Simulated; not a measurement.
Given:

ReB2:
```cif
data_B4Re2
_chemical_formula_sum 'Re2 B4'
_space_group_name_H-M_alt 'P63/mmc'
_space_group_IT_number 194
_space_group_name_Hall '-P 6c 2c'
_cell_length_a 2.91023
_cell_length_b 2.91023
_cell_length_c 7.49635
_cell_angle_alpha 90.000
_cell_angle_beta 90.000
_cell_angle_gamma 120.000
loop_
_atom_site_label
_atom_site_type_symbol
_atom_site_symmetry_multiplicity
_atom_site_Wyckoff_symbol
_atom_site_fract_x
_atom_site_fract_y
_atom_site_fract_z
_atom_site_occupancy
Re1 Re 2 c 0.33333 0.66667 0.25000 1
B1 B 4 f 0.66667 0.33333 0.04765 1
```

This is the PBE-relaxed structure.

Problem. All from plane-wave PAW PBE, unless another level is named. Give the electronic character.

Solution. metallic (no gap).

Problem. And the formation energy from the elements (no fitted shifts)?

Solution. -0.43 eV/atom.

Problem. Predict the density of states at the Fermi level.

Solution. 0.22 states/eV per atom (mean over ±0.08 eV).

Problem. Next, the gap with spin–orbit coupling?

Solution. none (metallic).

Space group P6_3/mmc. The workflow started from a Materials Project entry (that database holds measured and hypothetical structures alike); the Crystallography Open Database files this formula in space group No. 194, but the cells were not matched. Whether it is the stable phase at ambient conditions was not checked. The PBE relaxation kept the symmetry of its start; of distortions, only those at the zone centre were tested. The run is not spin-polarised. The references are the lowest solids computed at this level, not always the standard phases. Scalar-relativistic: spin–orbit coupling is off unless named, which matters more the heavier the elements.

Potentials: the later of the program's two PAW sets.
